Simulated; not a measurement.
MoSe2 (2H-MoS2 type, space group P6_3/mmc)

```cif
data_Mo2Se4
_chemical_formula_sum 'Mo2 Se4'
_space_group_name_H-M_alt 'P63/mmc'
_space_group_IT_number 194
_space_group_name_Hall '-P 6c 2c'
_cell_length_a 3.30541
_cell_length_b 3.30541
_cell_length_c 13.09573
_cell_angle_alpha 90.000
_cell_angle_beta 90.000
_cell_angle_gamma 120.000
loop_
_atom_site_label
_atom_site_type_symbol
_atom_site_symmetry_multiplicity
_atom_site_Wyckoff_symbol
_atom_site_fract_x
_atom_site_fract_y
_atom_site_fract_z
_atom_site_occupancy
Mo1 Mo 2 c 0.33333 0.66667 0.25000 1
Se1 Se 4 f 0.66667 0.33333 0.12344 1
```

The relaxed cell is deformed in two ways at once: its volume V is scaled, and at that volume it is stretched along z (the c axis of the conventional cell) so that c/a changes. Fractional atomic positions are held.

The numbers are results of r2SCAN+rVV10 (plane waves to 500 eV, PAW, scalar-relativistic), not measurements. k mesh 11×11×3 (Γ-centred), Fermi-Dirac smearing 0.05 eV. E stands for the smeared free energy. As the atoms are clamped, bonds stretch with the cell, which overstates energies and stresses. MoSe2 is run without spin polarisation. MoSe2 was relaxed with its symmetry unable to fall. The zero of ΔE is the relaxed starting cell.

```tsv
ΔE (kJ/mol of atoms)	V/V₀ = 0.960	V/V₀ = 0.973	V/V₀ = 0.987	V/V₀ = 1.000	V/V₀ = 1.013	V/V₀ = 1.027	V/V₀ = 1.040
(c/a)/(c/a)₀ = 0.920	6.49	5.46	4.77	4.40	4.32	4.51	4.96
(c/a)/(c/a)₀ = 0.947	3.74	2.80	2.20	1.91	1.91	2.18	2.71
(c/a)/(c/a)₀ = 0.973	2.07	1.21	0.68	0.46	0.54	0.89	1.48
(c/a)/(c/a)₀ = 1.000	1.39	(withheld)	0.15	0.00	0.14	0.55	1.21
(c/a)/(c/a)₀ = 1.027	1.65	0.92	0.53	0.45	0.64	1.11	1.82
(c/a)/(c/a)₀ = 1.053	2.78	2.11	(withheld)	1.74	1.99	2.50	3.26
(c/a)/(c/a)₀ = 1.080	4.72	4.11	3.82	3.83	4.12	4.68	5.47
```

Task: Complete the blanks.

Result: 
- (c/a)/(c/a)₀ = 1.000, V/V₀ = 0.973: 0.60
- (c/a)/(c/a)₀ = 1.053, V/V₀ = 0.987: 1.77

(A scan under strain: stresses follow from slopes of the energy per volume, elastic moduli from its curvatures.)
